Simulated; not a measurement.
RuW, first-principles data

RuW:
```xyz
2
Lattice="0.0000 2.5375 2.5375 2.5375 0.0000 2.5375 2.5375 2.5375 0.0000" Properties=species:S:1:pos:R:3 pbc="T T T"
Ru     0.0000     0.0000     0.0000
W      2.5375     2.5375     2.5375
```

Space group Fm-3m (No. 225), rock salt; conventional cell a = b = c = 5.0751 Å, α = β = γ = 90.00°.

Method: DFT-PBEsol with PAW potentials. Geometry: relaxed at this level of theory. Other levels are named where they apply.

**Cell and energy**

```
Quantity                                                     Result
-----------------------------------------------------  ------------
Volume per atom                                            16.34 Å³
Density                                                 14.48 g/cm³
Formation energy from the elements (no fitted shifts)  1.03 eV/atom
```

**Electronic structure**

```
Property                                                                     Value
------------------------------------  --------------------------------------------
Electronic character                                             metallic (no gap)
Density of states at the Fermi level  0.73 states/eV per atom (mean over ±0.08 eV)
Gap with spin–orbit coupling                                       none (metallic)
```

**Mechanics**

```
Quantity                                                                Value
-------------------------------------  --------------------------------------
Bulk modulus (Birch–Murnaghan fit)                                    254 GPa
Pressure derivative B′                                                    4.4
Elastic constants (relaxed ions, GPa)       C11 = 384, C12 = 190, C44 = -28.9
Mechanical stability                   unstable (C has a negative eigenvalue)
```

**Phonons**

```
Property                                        Value
-----------------------------  ----------------------
Highest zone-centre frequency                 92 cm⁻¹
Zone-centre stability          no imaginary mode at Γ
```

The start of the workflow was typed in or built on a structure type; neither database checked (COD, Materials Project) lists it. Whether it is the stable phase at ambient conditions was not checked. The PBEsol relaxation kept the symmetry of its start. The run is not spin-polarised. Its formation energy is positive at this level, so the cell may be metastable or incomplete. As this level gives no gap, shear constants depend on the k-mesh and smearing (Fermi–Dirac, 0.1 eV here). As this level gives no gap, phonon frequencies hold no LO–TO term and depend on the k-mesh and smearing (Fermi–Dirac, 0.1 eV here). The references are the lowest solids computed at this level, not always the standard phases. Scalar-relativistic: spin–orbit coupling is off unless named, which matters more the heavier the elements.

Potentials: the earlier of the program's two PAW sets. The files were generated under PBE; for other functionals the program regenerates the frozen cores, and for LDA and PBEsol the local potential too.
